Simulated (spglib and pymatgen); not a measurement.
**LiNbO2: one structure**

```yaml
crystal:
  lattice:
    - [2.92178, 0.00000, 0.00000]
    - [-1.46089, 2.53034, 0.00000]
    - [0.00000, 0.00000, 10.45103]
  atoms:
    - { symbol: Li, position: [0.00000, 0.00000, 0.00000] }
    - { symbol: Li, position: [0.00000, 0.00000, 0.50000] }
    - { symbol: Nb, position: [0.33333, 0.66667, 0.75000] }
    - { symbol: Nb, position: [0.66667, 0.33333, 0.25000] }
    - { symbol: O, position: [0.33333, 0.66667, 0.12183] }
    - { symbol: O, position: [0.66667, 0.33333, 0.87817] }
    - { symbol: O, position: [0.66667, 0.33333, 0.62183] }
    - { symbol: O, position: [0.33333, 0.66667, 0.37817] }
```

Q: Give the reciprocal lattice vectors (with 2π) and the volume of the Brillouin zone.

A: rows in 1/Å:
```
2.1505  1.2416  0.0000
0.0000  2.4831  0.0000
0.0000  0.0000  0.6012
```

Zone volume 3.210 Å⁻³.

Q: Reduce the Γ-centred 13×13×4 Monkhorst–Pack mesh by symmetry and time reversal: how many points are left?

A: 63 of 676.

Q: Which high-symmetry points and path would a band plot use?

A: This is not unique; one that fits is the path of Hinuma et al. (seekpath, lattice type hP2): Γ–M, M–K, K–Γ, Γ–A, A–L, L–H, H–A, L–M, H–K.

```
point      k1      k2      k3
-----  ------  ------  ------
Γ      0.0000  0.0000  0.0000
M      0.5000  0.0000  0.0000
K      0.3333  0.3333  0.0000
A      0.0000  0.0000  0.5000
L      0.5000  0.0000  0.5000
H      0.3333  0.3333  0.5000
```

The structure is the DFT-relaxed one (GGA, GGA+U or r2SCAN) of Materials Project entry mp-3924. (spglib and pymatgen; tolerance 0.01 Å.)
